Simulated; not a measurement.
B$_{6}$P in space group R-3m (No. 166; B on 18h, B on 18h, P on 6c) at seven volumes, r²SCAN (plane waves, PAW), shape and atoms relaxed at each. One row is withheld.

```json
[
 {"V (Å³/atom)": "7.935", "P (GPa)": "?", "gap on the k-mesh (eV)": "?"},
 {"V (Å³/atom)": "8.197", "P (GPa)": "14.29", "gap on the k-mesh (eV)": "2.72"},
 {"V (Å³/atom)": "8.458", "P (GPa)": "6.64", "gap on the k-mesh (eV)": "2.72"},
 {"V (Å³/atom)": "8.720", "P (GPa)": "0.00", "gap on the k-mesh (eV)": "2.67"},
 {"V (Å³/atom)": "8.981", "P (GPa)": "-5.78", "gap on the k-mesh (eV)": "2.63"},
 {"V (Å³/atom)": "9.243", "P (GPa)": "-10.80", "gap on the k-mesh (eV)": "2.59"},
 {"V (Å³/atom)": "9.505", "P (GPa)": "-15.16", "gap on the k-mesh (eV)": "2.55"}
]
```

Problem. Fit the shown pressures and predict the withheld one.

Solution. P = (3/2)B₀(x^(7/2) − x^(5/2))[1 + (3/4)(B′ − 4)(x − 1)] with x = (V₀/V)^(2/3). Least squares on the six rows gives V₀ = 8.719 Å³/atom, B₀ = 206 GPa, B′ = 3.70. At V = 7.935, x = 1.0648 and P = 23.10 GPa. The run itself gave 23.07 GPa.

Problem. Do the same for the gap.

Solution. A parabola in y = ln(V/V₀) gives E_g = 2.67 + (-1.1)y + (-4)y² eV; at y = -0.0942 that is 2.74 eV. The run gave 2.71 eV.

The first step of the workflow began from a Materials Project structure, measured or hypothetical; the Crystallography Open Database copy checked does not list it. Whether it is the stable phase at ambient conditions was not checked. The r²SCAN relaxation kept the symmetry of its start; whether a distortion lowers the energy is not shown.

Potentials: the earlier of the program's two PAW sets. The files were generated under PBE; for other functionals the program regenerates the frozen cores, and for LDA and PBEsol the local potential too.
